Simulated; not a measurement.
In2Au (fluorite or antifluorite type), relaxed and computed with several functionals (plane waves, PAW).

| functional | a (Å) | ΔH_f (eV/atom) |
|---|---|---|
| PBEsol | 6.536 | -0.25 |
| r²SCAN | 6.569 | -0.31 |
| LDA | ? | ? |

Q: Complete the blanks.

A: 
- LDA, a (Å): 6.464
- LDA, ΔH_f (eV/atom): -0.27

Standing as an ambient phase not checked: In2Au, fluorite or antifluorite type. All cells were relaxed under the symmetry of their starts (and spin orders); stability against distortions was not tested throughout. Spin–orbit coupling is left out wherever it is not named.

Potentials: the later of the program's two PAW sets.

The program is a plane-wave DFT code.

Formation energies count from the lowest solids of the elements computed at the same level, not from gases.
